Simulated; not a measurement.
Input:

Input:
```yaml
crystal:
  lattice:
    - [0.0, 2.2528006435, -2.9614035346]
    - [0.0, 2.2528006435, 2.9614035346]
    - [3.4620028152, 0.0, 0.0]
  atoms:
    - { symbol: Lu, position: [0.0078529298, 0.9921470702, 0.0] }
    - { symbol: Fe, position: [0.60843364, 0.39156636, 0.5] }
    - { symbol: C, position: [0.4555707482, 0.856857318, 0.5] }
    - { symbol: C, position: [0.143142682, 0.5444292518, 0.5] }
kpoints:
  mp_grid: { grid: [11, 11, 12] }
  band_path:
    path:
      - [[0.0, 0.0, 0.0], [-0.5, 0.5, 0.0], [-0.3946739539, 0.6053260461, 0.0]]  # Γ-Y-C_0
      - [[0.3946739539, 0.3946739539, 0.0], [0.0, 0.0, 0.0], [0.0, 0.0, 0.5], [0.3946739539, 0.3946739539, 0.5]]  # Σ_0-Γ-Z-A_0
      - [[-0.3946739539, 0.6053260461, 0.5], [-0.5, 0.5, 0.5], [-0.5, 0.5, 0.0]]  # E_0-T-Y
      - [[0.0, 0.0, 0.0], [0.0, 0.5, 0.0], [0.0, 0.5, 0.5], [0.0, 0.0, 0.5], [-0.5, 0.5, 0.5]]  # Γ-S-R-Z-T
    npoints: 10
hamiltonian:
  xc: r2scan
  pseudopotentials: { kind: paw }
magnetization: { spin_polarized: true }
scf:
  n_extra_bands: 9
  convergence: { dr2_threshold: 0.0000000001 }
  occupations: { method: gaussian, width: 0.05 }
checkpoint: { write: metal.run }
output:
  forces: true
  stress: true
  eigenvalues: true
  cutoff_correction: 700 eV
  dos:
    e_range: [-15.0, 12.0]
    de: 0.05
    nscf_kmesh: { grid: [17, 17, 18] }
    projected: { site_lists: { cell: [C, Fe, Lu] } }
```

Output (shortened):

```
Lu: projections on atomic orbitals take those of the free atom [Kr 4d10] 4f14 5s2 5p6 5d1 6s2, of charge +0.00 (hamiltonian.pseudopotentials.projection_atoms) …
Pseudopotential: Lu, paw, valence charge 25
Pseudopotential: Fe, paw, valence charge 16
Pseudopotential: C, paw, valence charge 4
Functional definition: r2SCAN
Crystal: 4 atoms, lattice volume = 46.193 Å³
Basis set: ecut = 500 eV, 1175 PW (Γ), exchange–correlation on 120×120×108 points (64 copies of the dense FFT grid, shifted against one another)
Bands: 34, of which v1, the nominal top of the filled ones, is band 25 counted from 1 (24 counted from 0)
Symmetry: 4 space group operations
Space group: Amm2 (ITA 38), of the structure as read, at distance tolerance 3.6e-5 Å
k-points: 252 of 1452 (time reversal used)
SCF iter   1: F=—  HF=-19736.463781 eV  |F-HF|=—  |Δ(HF+E_count)|=         —  Δρ=9.98e-2 (↑8.87e-2 ↓9.98e-2)  dr2=1.43e1  dr2_τ=1.88e-1  dr2_m=8.30e-2  M=1.755 μB ∫|m|=2.066 μB  β_m=1.00  ethr=3.10e-3  ⟨swp⟩=5.0  Hψ=82840  notcnv=0
Mixer restart at iter 1: flushing history
preconditioner: auto → Kerker (q_TF=auto, 2.755 Å⁻¹)
spin=Collinear: Kerker preconditioning applied to the charge; magnetization (m = ρ↑ − ρ↓) channel mixes plain (no charge-response kernel on spin).
SCF iter   2: F=—  HF=-19733.184245 eV  |F-HF|=—  |Δ(HF+E_count)|=    3.28e0  Δρ=3.98e-2 (↑2.65e-2 ↓3.98e-2)  dr2=1.83e0  dr2_τ=3.24e-2  dr2_m=7.21e-2  M=1.806 μB ∫|m|=2.243 μB  β_m=1.00  ethr=3.10e-3  ⟨swp⟩=4.0  Hψ=45344  notcnv=0  defer=1155  κ⁻¹=1.0e0(r=1)
SCF iter   3: F=—  HF=-19732.941992 eV  |F-HF|=—  |Δ(HF+E_count)|=   2.42e-1  Δρ=1.89e-2 (↑1.78e-2 ↓1.89e-2)  dr2=4.59e-1  dr2_τ=4.99e-3  dr2_m=1.21e-3  M=1.783 μB ∫|m|=2.293 μB  β_m=1.00  ethr=3.10e-3  ⟨swp⟩=2.2  Hψ=26559  notcnv=0  defer=1157  κ⁻¹=2.9e-2(r=2)
SCF iter   4: F=—  HF=-19733.447157 eV  |F-HF|=—  |Δ(HF+E_count)|=   5.05e-1  Δρ=1.38e-2 (↑1.36e-2 ↓1.38e-2)  dr2=2.90e-1  dr2_τ=2.40e-3  dr2_m=1.60e-4  M=1.761 μB ∫|m|=2.280 μB  β_m=1.00  ethr=9.36e-4  ⟨swp⟩=3.0  Hψ=38229  notcnv=0  defer=1167  κ⁻¹=4.2e-3(r=3)
SCF iter   5: F=—  HF=-19734.024762 eV  |F-HF|=—  |Δ(HF+E_count)|=         —  Δρ=8.46e-3 (↑6.02e-3 ↓8.46e-3)  dr2=1.36e-1  dr2_τ=5.01e-4  dr2_m=4.92e-3  M=1.672 μB ∫|m|=2.172 μB  β_m=1.00  ethr=5.92e-4  ⟨swp⟩=4.0  Hψ=39732  notcnv=0  defer=1167
Mixer restart at iter 5: flushing history
SCF iter   6: F=—  HF=-19734.011351 eV  |F-HF|=—  |Δ(HF+E_count)|=   1.34e-2  Δρ=7.00e-3 (↑5.62e-3 ↓7.00e-3)  dr2=1.34e-1  dr2_τ=1.96e-4  dr2_m=4.99e-4  M=1.661 μB ∫|m|=2.151 μB  β_m=1.00  ethr=2.78e-4  ⟨swp⟩=2.3  Hψ=26922  notcnv=0  defer=1106  κ⁻¹=1.0e0(r=1)…
SCF iter   7: F=—  HF=-19734.008422 eV  |F-HF|=—  |Δ(HF+E_count)|=   2.93e-3  Δρ=5.27e-3 (↑4.73e-3 ↓5.27e-3)  dr2=8.96e-2  dr2_τ=1.54e-4  dr2_m=1.19e-4  M=1.657 μB ∫|m|=2.136 μB  β_m=1.00  ethr=2.74e-4  ⟨swp⟩=2.5  Hψ=26839  notcnv=0  defer=1108  κ⁻¹=8.2e-1(r=2)
SCF iter   8: F=—  HF=-19733.981515 eV  |F-HF|=—  |Δ(HF+E_count)|=   2.69e-2  Δρ=4.51e-3 (↑3.15e-3 ↓4.51e-3)  dr2=1.64e-2  dr2_τ=2.34e-4  dr2_m=3.65e-4  M=1.660 μB ∫|m|=2.109 μB  β_m=1.00  ethr=1.83e-4  ⟨swp⟩=3.4  Hψ=34148  notcnv=0  defer=1108  κ⁻¹=4.0e-3(r=3)
SCF iter  28: F=-19734.001297 eV  HF=-19734.001297 eV  |F-HF|=2.18e-11  |Δ(HF+E_count)|=  1.46e-11  Δρ=1.98e-7 (↑1.34e-7 ↓1.98e-7)  dr2=4.23e-11  dr2_τ=3.83e-13  dr2_m=8.41e-13  M=1.712 μB ∫|m|=2.177 μB  ethr=1.00e-12  ⟨swp⟩=12.2  Hψ=94589  notcnv=0
SCF 1 converged in 28 iterations: F = -19734.001297 eV  dr2 = 4.23e-11
Stability not checked (another_mixer)
NSCF: frozen V_eff on 114 k-points
NSCF: frozen V_eff on 810 k-points
SCF converged after 28 iterations
Magnetization: 1.7121 μB (25.3561 up, 23.6439 down)
Absolute magnetization: 2.1808 μB (∫|ρ↑−ρ↓|, with the PAW one-centre terms)
Spin contamination: 0.1408 ħ² per cell (⟨S²⟩ above its minimum at these occupations)
Per-site moments (μB) at R_I (Å): [(-0.028373768557144127, 1.049456074498145), (1.690816932506171, 0.791096568354307), (-0.01073929913077062, 0.5806664725808268), (-0.010739299130770227, 0.5806664725808268)]
Free energy (F): -19734.001297 eV
Harris-Foulkes:  -19734.001297 eV  (|F-HF|=2.18e-11)
Internal energy: -19733.999180 eV  (E = F + TS)
E sigma→0 (E₀):  -19734.000239 eV
Entropy (-TS):   -0.002117 eV (-0.529 meV/atom)
Estimated correction to a cutoff of 700 eV: -0.008380 eV
Fermi energy:    16.790382 eV
--- Per-component energies (eV) ---
  E_band       = -148.492829
  E_kinetic    = 954.394121
  E_local      = -8786.868488  (includes V_loc(G=0)·N_el)
  E_nonlocal   = 839.630520
  E_hartree    = 3685.346461
  E_xc         = -425.643597
  E_vxc        = -595.498384  (∫ρ·V_xc dr)
  E_paw        = -8960.174684  (= ΣΔE_a)
  E_vpaw       = 33.991475  (= ΣTr[D̂ρ^β])
  E_aug_tail   = 0.000278  (compensation charges beyond the density's cutoff)
  E_vtau       = 35.164504  (kinetic-family band-sum trace: ∫τ·v_τ [+ j·A + Jᵃ·Aᵃ] dr)
  E_ewald      = -7041.022292
  E_core_change = 0.338501  (= ΣΔE_core)
  E_smearing   = -0.002117  (= −TS)
  E_closure    =  0.000000  (closes the sum)
  Σ components = -19734.001297   (vs F -19734.001297, Δ=0.00e0)
  [band-id]    e_kinetic+e_local+e_nonlocal+2·e_hartree+e_vxc+e_vpaw+e_augmentation_tail+e_vtau = -148.493052   (vs E_band -148.492829, Δ=-2.24e-4)
--- Forces (eV/Å), atoms counted from 1 ---
  atom   1  Lu     0.00000000     0.00000000    -0.00075638
  atom   2  Fe     0.00000000     0.00000000    -0.00308842
  atom   3  C      0.00000000     0.00218839     0.00193146
  atom   4  C      0.00000000    -0.00218839     0.00193146
  max |Σ_I F_I| component: 1.81e-5 eV/Å
--- Stress (GPa, compression-positive) ---
       -0.004283       0.000000       0.000000
        0.000000       0.004445       0.000000
        0.000000       0.000000       0.013793
  P = ⅓ Tr σ = 0.0047 GPa (0.047 kbar)
--- Band table (eV; the first three rows and the last of 504) ---
  k-point 0 ↑: bands = ["-75.1777", "-40.9297", "-40.1538", "-39.8188", "-39.7324", "-10.9749", "-10.9678", "-10.9235", "-0.1339", "7.4541", "9.5919", "10.8954", "11.6800", "11.8380", "11.8413", "11.9043", "11.9217", "11.9534", "12.1841", "12.8756", …
  k-point 1 ↑: bands = ["-75.1777", "-40.9292", "-40.1538", "-39.8188", "-39.7325", "-11.0010", "-10.9634", "-10.9212", "-0.0845", "7.4779", "9.6071", "10.8634", "11.6230", "11.8341", "11.8555", "11.9012", "11.9231", "11.9530", "12.1367", "12.4589", …
  k-point 2 ↑: bands = ["-75.1777", "-40.9277", "-40.1537", "-39.8187", "-39.7330", "-11.0683", "-10.9544", "-10.9149", "0.0517", "7.5443", "9.6349", "10.7797", "11.3839", "11.8393", "11.8807", "11.8951", "11.9236", "11.9518", "12.0137", "12.1876", "13.6800", …
  k-point 251 ↓: bands = ["-72.4655", "-40.9305", "-37.3612", "-37.3609", "-36.9452", "-11.2900", "-11.0990", "-11.0224", "0.9007", "7.8561", "9.4930", "10.8088", "11.3251", "11.8818", "11.8886", "11.8958", "11.9027", "11.9177", "11.9542", "11.9556", …
```

Cost: roughly 13 core-minutes on shared cores.

The workflow started from a Materials Project entry (that database holds measured and hypothetical structures alike); the Crystallography Open Database copy checked does not list it. Its standing as an ambient phase is unchecked. Symmetry was held in the r²SCAN relaxation; whether a distortion lowers the energy is not shown. The run started spin-polarised, from site moments not shown in the input. The final state is ferromagnetic, the only order run, not a proven ground state. The cell computed holds one magnetic atom, so no antiferromagnetic order was within reach. Other orbital occupations within this spin state were not tried. For itinerant 3d metals, meta-GGAs of the SCAN family and hybrids are commonly reported to give too large moments. Spin–orbit coupling is left out wherever it is not named.

Potentials: the later of the program's two PAW sets.

The program is a plane-wave DFT code.
